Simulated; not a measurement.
LuN (rock salt, Fm-3m) at seven volumes, PBE (plane waves, PAW), scaled uniformly. One row is withheld.

| V (Å³/atom) | P (GPa) |
|---|---|
| 12.284 | 19.37 |
| 12.689 | 11.93 |
| 13.094 | 5.50 |
| 13.499 | -0.01 |
| 13.904 | ? |
| 14.309 | -8.83 |
| 14.714 | -12.33 |

Question: Fit the shown pressures and predict the withheld one.

Answer: P = (3/2)B₀(x^(7/2) − x^(5/2))[1 + (3/4)(B′ − 4)(x − 1)] with x = (V₀/V)^(2/3). Least squares on the six rows gives V₀ = 13.499 Å³/atom, B₀ = 170 GPa, B′ = 4.01. At V = 13.904, x = 0.9805 and P = -4.74 GPa. The run itself gave -4.75 GPa.

The workflow started from an entry of the Crystallography Open Database (COD). Whether it is the stable phase at ambient conditions was not checked. The cell was relaxed with PBE under the symmetry of its start; its stability against distortions is not shown here. Spin–orbit coupling is left out wherever it is not named.

Potentials: the later of the program's two PAW sets.
